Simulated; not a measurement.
A run. Input:

Input:
```yaml
crystal:
  lattice:
    - [2.9523333302, 0.0, 0.0]
    - [-1.4761666651, 2.5567956644, 0.0]
    - [0.0, 0.0, 4.8132383764]
  atoms:
    - { symbol: Ti, position: [0.3333333333, 0.6666666667, 0.7313100033] }
    - { symbol: Ti, position: [0.6666666667, 0.3333333333, 0.2686899967] }
    - { symbol: O, position: [0.0, 0.0, 0.0] }
kpoints:
  mp_grid: { grid: [16, 16, 9] }
hamiltonian:
  xc: r2scan
  pseudopotentials: { paw: { folder: ./paw }, kind: paw }
scf:
  occupations: { method: gaussian, width: 0.05 }
relax:
  f_tol: 0.01
  max_steps: 60
  cell: { stress_tol: 0.015 }
output: { eigenvalues: true }
```

Output (shortened):

```
Pseudopotential: Ti, paw, valence charge 12
Pseudopotential: O, paw, valence charge 6
Functional definition: r2SCAN
Crystal: 3 atoms, lattice volume = 36.333 Å³
Basis set: ecut = 500 eV, 941 PW (Γ), exchange–correlation on 96×96×144 points (64 copies of the dense FFT grid, shifted against one another)
Bands: 19, of which v1, the nominal top of the filled ones, is band 15 counted from 1 (14 counted from 0)
Symmetry: 12 space group operations
Space group: P-3m1 (ITA 164), of the structure as read, at distance tolerance 3.3e-5 Å
k-points: 234 of 2304
SCF iter   1: F=—  HF=-5584.017651 eV  |F-HF|=—  |Δ(HF+E_count)|=         —  Δρ=1.57e-1  dr2=1.79e1  dr2_τ=1.93e-1  ethr=3.10e-3  ⟨swp⟩=3.7  Hψ=17034  notcnv=0
preconditioner: auto → Kerker (q_TF=auto, 2.643 Å⁻¹)
SCF iter   2: F=—  HF=-5581.389213 eV  |F-HF|=—  |Δ(HF+E_count)|=    2.63e0  Δρ=6.24e-2  dr2=3.77e0  dr2_τ=2.67e-1  ethr=3.10e-3  ⟨swp⟩=2.8  Hψ=9325  notcnv=0  defer=9
SCF iter   3: F=—  HF=-5581.101944 eV  |F-HF|=—  |Δ(HF+E_count)|=   2.87e-1  Δρ=3.49e-2  dr2=1.89e0  dr2_τ=2.30e-2  ethr=3.10e-3  ⟨swp⟩=2.0  Hψ=8882  notcnv=0  defer=12
SCF iter   4: F=—  HF=-5580.714320 eV  |F-HF|=—  |Δ(HF+E_count)|=   3.88e-1  Δρ=1.33e-2  dr2=1.31e-1  dr2_τ=5.69e-3  ethr=3.10e-3  ⟨swp⟩=2.3  Hψ=7625  notcnv=0  defer=12
SCF iter   5: F=—  HF=-5580.698581 eV  |F-HF|=—  |Δ(HF+E_count)|=   1.57e-2  Δρ=2.85e-3  dr2=3.68e-3  dr2_τ=1.44e-4  ethr=4.36e-4  ⟨swp⟩=2.1  Hψ=7870  notcnv=0  defer=11
SCF iter   6: F=—  HF=-5580.699427 eV  |F-HF|=—  |Δ(HF+E_count)|=   8.46e-4  Δρ=9.18e-4  dr2=2.91e-4  dr2_τ=1.99e-5  ethr=1.23e-5  ⟨swp⟩=2.5  Hψ=7475  notcnv=0  defer=10
SCF iter   7: F=—  HF=-5580.699448 eV  |F-HF|=—  |Δ(HF+E_count)|=   2.12e-5  Δρ=1.77e-4  dr2=9.92e-6  dr2_τ=1.05e-6  ethr=9.69e-7  ⟨swp⟩=2.0  Hψ=5872  notcnv=0  defer=10
SCF iter   8: F=—  HF=-5580.699451 eV  |F-HF|=—  |Δ(HF+E_count)|=   2.99e-6  Δρ=4.28e-5  dr2=6.97e-7  dr2_τ=2.23e-8  ethr=3.31e-8  ⟨swp⟩=2.9  Hψ=7936  notcnv=0  defer=10
SCF iter   9: F=-5580.699451 eV  HF=-5580.699451 eV  |F-HF|=1.67e-8  |Δ(HF+E_count)|=   2.43e-7  Δρ=9.40e-6  dr2=2.30e-8  dr2_τ=1.41e-9  ethr=3.33e-10  ⟨swp⟩=6.8  Hψ=21396  notcnv=0
SCF 1 converged in 9 iterations: F = -5580.699451 eV  dr2 = 2.30e-8
relax step   1: F+E_penalty+E_count = -5580.69945125 eV  Δ(F+E_penalty+E_count) = +0.000e0 eV  max|allowed force component| = 1.084e-2 eV/Å  Δτ_max = 0.0000 Å  P = -0.011 GPa  Ω = 36.333 Å³  (9 SCF iters, dr2 threshold 1.00e-7 eV, accepted)
Crystal: 3 atoms, lattice volume = 36.315 Å³
iter 1 solved again at ethr=1.99e-7 eV; its pass at ethr=3.10e-3 eV (dr2=5.98e-5 eV) is discarded
SCF iter   1: F=—  HF=-5580.699387 eV  |F-HF|=—  |Δ(HF+E_count)|=         —  Δρ=2.68e-4  dr2=5.39e-5  dr2_τ=9.16e-5  ethr=1.99e-7  ⟨swp⟩=2.8  Hψ=27481  notcnv=0
preconditioner: auto → Kerker (q_TF=auto, 2.643 Å⁻¹)
SCF iter   2: F=—  HF=-5580.699466 eV  |F-HF|=—  |Δ(HF+E_count)|=   7.90e-5  Δρ=1.24e-4  dr2=1.69e-5  dr2_τ=3.87e-7  ethr=1.80e-7  ⟨swp⟩=2.3  Hψ=7383  notcnv=0
SCF iter   3: F=—  HF=-5580.699460 eV  |F-HF|=—  |Δ(HF+E_count)|=   6.74e-6  Δρ=6.19e-5  dr2=4.73e-6  dr2_τ=1.58e-7  ethr=5.62e-8  ⟨swp⟩=2.0  Hψ=5074  notcnv=0
SCF iter   4: F=—  HF=-5580.699458 eV  |F-HF|=—  |Δ(HF+E_count)|=   1.09e-6  Δρ=2.48e-5  dr2=2.93e-7  dr2_τ=1.57e-8  ethr=1.58e-8  ⟨swp⟩=2.0  Hψ=5599  notcnv=0
SCF iter   5: F=-5580.699458 eV  HF=-5580.699458 eV  |F-HF|=1.33e-9  |Δ(HF+E_count)|=   2.31e-8  Δρ=7.51e-6  dr2=1.55e-8  dr2_τ=2.15e-9  ethr=8.31e-11  ⟨swp⟩=3.0  Hψ=17266  notcnv=0
SCF 2 converged in 5 iterations: F = -5580.699458 eV  dr2 = 1.55e-8
relax step   2: F+E_penalty+E_count = -5580.69945838 eV  Δ(F+E_penalty+E_count) = -7.133e-6 eV  max|allowed force component| = 1.019e-2 eV/Å  Δτ_max = 0.0009 Å  P = +0.071 GPa  Ω = 36.315 Å³  energy of the carried Pulay correction = +1.589e-5 eV  (5 SCF …
Crystal: 3 atoms, lattice volume = 36.328 Å³
iter 1 solved again at ethr=6.62e-8 eV; its pass at ethr=3.10e-3 eV (dr2=1.99e-5 eV) is discarded
SCF iter   1: F=—  HF=-5580.699441 eV  |F-HF|=—  |Δ(HF+E_count)|=         —  Δρ=1.54e-4  dr2=1.79e-5  dr2_τ=2.77e-5  ethr=6.62e-8  ⟨swp⟩=2.6  Hψ=27299  notcnv=0
preconditioner: auto → Kerker (q_TF=auto, 2.643 Å⁻¹)
SCF iter   2: F=—  HF=-5580.699469 eV  |F-HF|=—  |Δ(HF+E_count)|=   2.83e-5  Δρ=7.25e-5  dr2=5.46e-6  dr2_τ=1.34e-7  ethr=5.96e-8  ⟨swp⟩=2.3  Hψ=7388  notcnv=0
SCF iter   3: F=—  HF=-5580.699463 eV  |F-HF|=—  |Δ(HF+E_count)|=   6.34e-6  Δρ=3.62e-5  dr2=1.59e-6  dr2_τ=5.51e-8  ethr=1.82e-8  ⟨swp⟩=2.0  Hψ=5056  notcnv=0
SCF iter   4: F=—  HF=-5580.699464 eV  |F-HF|=—  |Δ(HF+E_count)|=   1.54e-6  Δρ=1.42e-5  dr2=9.81e-8  dr2_τ=5.47e-9  ethr=5.31e-9  ⟨swp⟩=2.0  Hψ=5618  notcnv=0
SCF iter   5: F=—  HF=-5580.699464 eV  |F-HF|=—  |Δ(HF+E_count)|=   9.28e-9  Δρ=4.74e-6  dr2=6.21e-9  dr2_τ=7.94e-10  ethr=3.27e-10  ⟨swp⟩=2.4  Hψ=6296  notcnv=0
SCF iter   6: F=—  HF=-5580.699464 eV  |F-HF|=—  |Δ(HF+E_count)|=   2.75e-9  Δρ=1.74e-6  dr2=9.15e-10  dr2_τ=7.23e-11  ethr=2.07e-11  ⟨swp⟩=2.0  Hψ=6123  notcnv=0
SCF iter   7: F=—  HF=-5580.699464 eV  |F-HF|=—  |Δ(HF+E_count)|=  2.00e-10  Δρ=5.32e-7  dr2=9.01e-11  dr2_τ=3.27e-12  ethr=3.05e-12  ⟨swp⟩=2.0  Hψ=6103  notcnv=0
SCF iter   8: F=—  HF=-5580.699464 eV  |F-HF|=—  |Δ(HF+E_count)|=  4.55e-12  Δρ=1.73e-7  dr2=1.00e-11  dr2_τ=5.68e-13  ethr=1.00e-12  ⟨swp⟩=1.0  Hψ=4446  notcnv=0
SCF iter   9: F=-5580.699464 eV  HF=-5580.699464 eV  |F-HF|=1.82e-12  |Δ(HF+E_count)|=    0.00e0  Δρ=6.07e-8  dr2=1.39e-12  dr2_τ=5.36e-14  ethr=1.00e-12  ⟨swp⟩=5.0  Hψ=15903  notcnv=0
SCF 3 converged in 9 iterations: F = -5580.699464 eV  dr2 = 1.39e-12
relax step   3: F+E_penalty+E_count = -5580.69946425 eV  Δ(F+E_penalty+E_count) = -1.300e-5 eV  max|allowed force component| = 1.059e-3 eV/Å  Δτ_max = 0.0004 Å  P = +0.007 GPa  Ω = 36.328 Å³  energy of the carried Pulay correction = +4.056e-6 eV  (9 SCF iters, accepted)
Crystal: 3 atoms, lattice volume = 36.328 Å³
iter 1 solved again at ethr=8.85e-9 eV; its pass at ethr=3.10e-3 eV (dr2=2.66e-6 eV) is discarded
SCF iter   1: F=—  HF=-5580.699461 eV  |F-HF|=—  |Δ(HF+E_count)|=         —  Δρ=7.93e-7  dr2=3.68e-11  dr2_τ=1.55e-10  ethr=8.85e-9  ⟨swp⟩=3.2  Hψ=29715  notcnv=0
preconditioner: auto → Kerker (q_TF=auto, 2.643 Å⁻¹)
SCF iter   2: F=—  HF=-5580.699461 eV  |F-HF|=—  |Δ(HF+E_count)|=   1.55e-9  Δρ=4.47e-7  dr2=1.68e-11  dr2_τ=8.91e-12  ethr=1.00e-12  ⟨swp⟩=2.7  Hψ=8175  notcnv=0
SCF iter   3: F=-5580.699461 eV  HF=-5580.699461 eV  |F-HF|=3.64e-12  |Δ(HF+E_count)|=  1.55e-11  Δρ=2.08e-7  dr2=2.43e-12  dr2_τ=1.99e-12  ethr=1.00e-12  ⟨swp⟩=4.0  Hψ=17440  notcnv=0
SCF 4 converged in 3 iterations: F = -5580.699461 eV  dr2 = 2.43e-12
relax step   4: F+E_penalty+E_count = -5580.69946075 eV  Δ(F+E_penalty+E_count) = +3.502e-6 eV  max|allowed force component| = 1.064e-3 eV/Å  Δτ_max = 0.0000 Å  P = +0.007 GPa  Ω = 36.328 Å³  stress off target by 1.10e-2 GPa  SCF on the basis re-selected at …
basis re-selected at this cell: Δ(F+E_penalty+E_count) = +3.502e-6 eV, ΔP =  0.000 GPa vs the last step
the relaxation is at rest under the 12 symmetry operations that the run kept from its start: a minimum is not shown …
SCF converged after 3 iterations
Stability not checked: this state was not tested for a lower state beside it, because too few of the mixer's solves of this state at the end of the SCF gave a …
Free energy (F): -5580.699461 eV
Harris-Foulkes:  -5580.699461 eV  (|F-HF|=3.64e-12)
Internal energy: -5580.698244 eV  (E = F + TS)
E sigma→0 (E₀):  -5580.698852 eV
Entropy (-TS):   -0.001217 eV (-0.406 meV/atom)
Fermi energy:    15.392235 eV
--- Per-component energies (eV) ---
  E_band       = -293.252773
  E_kinetic    = 733.741628
  E_local      = -1862.555456  (includes V_loc(G=0)·N_el)
  E_nonlocal   = 171.228724
  E_hartree    = 732.847452
  E_xc         = -297.080113
  E_vxc        = -425.999805  (∫ρ·V_xc dr)
  E_paw        = -2265.479017  (= ΣΔE_a)
  E_vpaw       = -402.394600  (= ΣTr[D̂ρ^β])
  E_aug_tail   = 0.000205  (compensation charges beyond the density's cutoff)
  E_vtau       = 27.031605  (kinetic-family band-sum trace: ∫τ·v_τ [+ j·A + Jᵃ·Aᵃ] dr)
  E_ewald      = -2792.862812
  E_core_change = -0.538854  (= ΣΔE_core)
  E_smearing   = -0.001217  (= −TS)
  E_closure    =  0.000000  (closes the sum)
  Σ components = -5580.699461   (vs F -5580.699461, Δ=0.00e0)
  [band-id]    e_kinetic+e_local+e_nonlocal+2·e_hartree+e_vxc+e_vpaw+e_augmentation_tail+e_vtau = -293.252796   (vs E_band -293.252773, Δ=-2.25e-5)
--- Forces (eV/Å), atoms counted from 1 ---
  atom   1  Ti     0.00000000     0.00000000    -0.00106361
  atom   2  Ti     0.00000000     0.00000000     0.00106361
  atom   3  O      0.00000000     0.00000000     0.00000000
  max |Σ_I F_I| component: 2.78e-17 eV/Å
--- Stress (GPa, compression-positive) ---
        0.004901       0.000000       0.000000
        0.000000       0.004901       0.000000
        0.000000       0.000000       0.010983
  P = ⅓ Tr σ = 0.0069 GPa (0.069 kbar)
--- Band table (eV; the first three rows and the last of 234) ---
  k-point 0: bands = ["-44.3123", "-44.1844", "-19.9192", "-19.2417", "-19.2417", "-19.1704", "-19.1569", "-19.1569", "-7.1438", "7.2992", "8.9842", "8.9842", "11.2381", "15.0289", "15.5876", "15.9592", "15.9592", "16.4935", "16.4935"]
  k-point 1: bands = ["-44.3093", "-44.1875", "-19.8982", "-19.2402", "-19.2402", "-19.1938", "-19.1583", "-19.1583", "-7.1372", "7.2377", "8.9763", "8.9763", "11.3942", "14.8329", "15.7806", "15.9263", "15.9263", "16.4518", "16.4518"]
  k-point 2: bands = ["-44.3008", "-44.1962", "-19.8377", "-19.2607", "-19.2363", "-19.2363", "-19.1623", "-19.1623", "-7.1204", "7.0941", "8.9568", "8.9568", "11.8140", "14.4901", "15.7996", "15.7996", "16.0938", "16.6104", "16.6104"]
  k-point 233: bands = ["-44.1692", "-44.1644", "-19.6927", "-19.6881", "-19.5876", "-19.5379", "-19.2683", "-19.2582", "-6.6554", "7.2290", "7.4912", "8.0755", "13.8434", "14.3583", "14.3884", "16.4937", "16.6280", "17.0879", "18.1133"]
--- Relaxed structure (3 steps of the walk, 2 accepted, 1 SCFs on fresh bases) ---
  F+E_penalty+E_count = -5580.69946075 eV   max|allowed force component| = 1.064e-3 eV/Å   (the final SCF, on the basis selected at the relaxed cell)
  cell:  # Å, volume = 36.3284 Å³
    - [2.9525960810674783, 0.0, 0.0]
    - [-1.4762980405337391, 2.5570232133188138, 0.0]
    - [0.0, 0.0, 4.8117963809673405]
  atoms:
    - { symbol: Ti, position: [0.33333333333333326, 0.6666666666666665, 0.7312193118129794] }
    - { symbol: Ti, position: [0.6666666666666665, 0.33333333333333326, 0.26878068818702044] }
    - { symbol: O, position: [0.0, 0.0, 0.0] }
```

Cost: around 120 core-seconds (rough) on shared cores.

The workflow started from a Materials Project entry (that database holds measured and hypothetical structures alike); the Crystallography Open Database files this formula in space group No. 164, but the cells were not matched. Whether it is the stable phase at ambient conditions was not checked. Symmetry was held in the r²SCAN relaxation; whether a distortion lowers the energy is not shown. No spin polarisation was allowed.

Potentials: the earlier of the program's two PAW sets. The files were generated under PBE; for other functionals the program regenerates the frozen cores, and for LDA and PBEsol the local potential too.

The program is a plane-wave DFT code.
